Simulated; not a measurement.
Formation energies at 0 K from plane-wave PAW r²SCAN, against the elements in the same set-up, with no fitted corrections:

```json
[
 {"phase": "V5Ge3, I4/mcm (V on 16k, V on 4b, Ge on 8h, Ge on 4a)", "ΔH_f (eV/atom)": "-0.413"},
 {"phase": "VGe3, A15 (Cr3Si type)", "ΔH_f (eV/atom)": "0.264"},
 {"phase": "VGe2, P6_222 (V on 3c, Ge on 6i)", "ΔH_f (eV/atom)": "-0.133"},
 {"phase": "V3Ge, A15 (Cr3Si type)", "ΔH_f (eV/atom)": "-0.385"}
]
```

Task: Is V3Ge, A15 (Cr3Si type) stable against these phases and the elements?

Result: The lowest competing mixture is 0.67 V5Ge3 + 0.33 V (fractions of atoms) at -0.275 eV/atom, so it lies 110 meV/atom below it and is stable within this set. The full set behind this holds at least three quarters of the ordered compounds of these elements in the selection from the Crystallography Open Database that was checked; others could change the result.

Spin orders computed, not proven ground states: V3Ge, A15 (Cr3Si type) ferromagnetic; VGe3, A15 (Cr3Si type) ferromagnetic; VGe2, P6_222 (V on 3c, Ge on 6i) ferromagnetic. Standing as an ambient phase not checked: V3Ge, A15 (Cr3Si type); V5Ge3, I4/mcm (V on 16k, V on 4b, Ge on 8h, Ge on 4a); VGe3, A15 (Cr3Si type); VGe2, P6_222 (V on 3c, Ge on 6i). All cells were relaxed under the symmetry of their starts (and spin orders); stability against distortions was not tested throughout. Rows with no word on spin ran without spin polarisation. Spin–orbit coupling is left out wherever it is not named.

Potentials: the later of the program's two PAW sets.

Formation energies count from the lowest solids of the elements computed at the same level, not from gases.
